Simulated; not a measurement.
Consider the following.

TlI:
```xyz
4
Lattice="2.3173 -6.4936 0.0000 2.3173 6.4936 0.0000 0.0000 0.0000 5.2335" Properties=species:S:1:pos:R:3 pbc="T T T"
Tl     2.3173     1.3935     3.9251
Tl     2.3173    -1.3935     1.3084
I      2.3173     4.7242     3.9251
I      2.3173    -4.7242     1.3084
```

This is the r²SCAN+D4-relaxed structure. x, y and z are the axes in which the lattice vectors are written.

All from r²SCAN+D4 in a plane-wave PAW code, unless another level is named. Give the hole effective mass.

0.31, 0.45, 1.2 mₑ (principal values).

And the band gap?

2.49 eV (smallest direct gap 2.50 eV).

Next, the electron effective mass?

0.25, 0.25, 0.37 mₑ (principal values).

Predict the valence-band maximum.

on the T–Y line, 17 % of the way from T (k = -0.500, -0.500, 0.417 in fractions of the reciprocal vectors).

Predict the conduction-band minimum.

on the T–Y line, 21 % of the way from T (k = -0.500, -0.500, 0.396 in fractions of the reciprocal vectors) (2 equivalent valleys).

Space group Cmcm. The first step of the workflow began from a Materials Project structure, measured or hypothetical; the Crystallography Open Database files this formula in space group No. 63, but the cells were not matched. Whether it is the stable phase at ambient conditions was not checked. The cell was relaxed with r²SCAN+D4 under the symmetry of its start; whether a distortion lowers the energy is not shown. Scalar-relativistic: spin–orbit coupling is off unless named, which matters more the heavier the elements.

Potentials: the later of the program's two PAW sets.
